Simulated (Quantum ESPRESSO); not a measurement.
Cs2NaYBr6, space group I4/mmm (No. 139):

```yaml
crystal:
  lattice:
    - [0.00000, 5.81353, 5.64085]
    - [5.81353, 0.00000, 5.64085]
    - [5.81353, 5.81353, 0.00000]
  atoms:
    - { symbol: Cs, position: [0.75000, 0.75000, 0.75000] }
    - { symbol: Cs, position: [0.25000, 0.25000, 0.25000] }
    - { symbol: Na, position: [0.50000, 0.50000, 0.50000] }
    - { symbol: Y, position: [0.00000, 0.00000, 0.00000] }
    - { symbol: Br, position: [0.75875, 0.24125, 0.24125] }
    - { symbol: Br, position: [0.24125, 0.75875, 0.75875] }
    - { symbol: Br, position: [0.24125, 0.75875, 0.24125] }
    - { symbol: Br, position: [0.75875, 0.24125, 0.75875] }
    - { symbol: Br, position: [0.24594, 0.24594, 0.75406] }
    - { symbol: Br, position: [0.75406, 0.75406, 0.24594] }
```
The cell was made here from a computed Materials Project entry: strained by -2 % along the cube axis and by +1 % across it, atoms relaxed (PBE without dispersion, pw.x of a modified build of Quantum ESPRESSO, symmetry kept). The parent is Cs2NaYBr6 in Fm-3m; whether this form has been observed was not checked. Stability against distortions was not tested. The run has no spin polarisation.

```tsv
site	Wyckoff letter	site symmetry
Cs	d	-4m2
Na	b	4/mmm
Y	a	4/mmm
Br1	h	m2m
Br2	e	4mm
```

Cores are frozen. Against all-electron runs on small test molecules, this scheme's |Vzz| missed by −5 % on Br. Na, Y had no test against all-electron runs.

Where does symmetry force the field gradient to vanish or to be axial, and what does a PBE PAW density (pw.x of Quantum ESPRESSO, JTH datasets) with the all-electron reconstruction of Petrilli and co-workers give?


```json
[
 {"site": "Cs", "by symmetry": "axial, η = 0 (an axis of order 3 or more)", "Vzz (a.u.)": "under 0.02", "η_Q": "–"},
 {"site": "Na", "by symmetry": "axial, η = 0 (an axis of order 3 or more)", "Vzz (a.u.)": "-0.038", "η_Q": "0.00"},
 {"site": "Y", "by symmetry": "axial, η = 0 (an axis of order 3 or more)", "Vzz (a.u.)": "-0.093", "η_Q": "0.00"},
 {"site": "Br1", "by symmetry": "η is free", "Vzz (a.u.)": "1.027", "η_Q": "0.09"},
 {"site": "Br2", "by symmetry": "axial, η = 0 (an axis of order 3 or more)", "Vzz (a.u.)": "0.997", "η_Q": "0.00"}
]
```
